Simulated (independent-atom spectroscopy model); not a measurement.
Line intensities are computed for a thin foil, without absorption or detector efficiency. Only a fixed set of main lines is modelled (Kα, Kβ; from Sc Lℓ, Lη, Lα, Lβ1-4,6,15, Lγ1-3; from Gd Mα and Mβ, which are rough), and Siegbahn partners within 80 eV are merged at their weighted mean. Lines under 0.5 % are left out. Conditions: 200 keV beam, spectrum up to 20 keV.

**Question.** Which composition gives this spectrum?

```tsv
energy (keV)	relative intensity
0.743	4.1
0.760	1.0
0.851	54.5
0.868	15.0
0.940	2.9
1.522	100.0
1.570	25.9
6.545	2.7
7.411	59.9
7.472	58.4
7.580	0.67
8.265	7.9
8.313	4.9
8.402	25.1
8.456	0.63
8.537	6.5
8.757	10.2
9.780	4.5
10.121	2.8
```

In this model the signal per atom, relative to the largest, is 0.584 for the peak at 7.472, 1.00 for the peak at 1.522.

A. YbNi₃
B. Yb₃Ni
C. YbNi₂
D. YbNi

**Answer.** D. Assignments: 0.743 Ni Lℓ, 0.760 Ni Lη, 0.851 Ni Lα1,2, 0.868 Ni Lβ1, 0.940 Ni Lβ3,4, 1.522 Yb Mα1,2, 1.570 Yb Mβ, 6.545 Yb Lℓ, 7.411 Yb Lα1,2, 7.472 Ni Kα1,2, 7.580 Yb Lη, 8.265 Ni Kβ1,3, 8.313 Yb Lβ4, 8.402 Yb Lβ1, 8.456 Yb Lβ6, 8.537 Yb Lβ3, 8.757 Yb Lβ2,15, 9.780 Yb Lγ1, 10.121 Yb Lγ2,3. Intensity over signal per atom gives Ni 58.4/0.584 ≈ 100, Yb 100.0/1.00 ≈ 100, in the ratio 1 : 1.
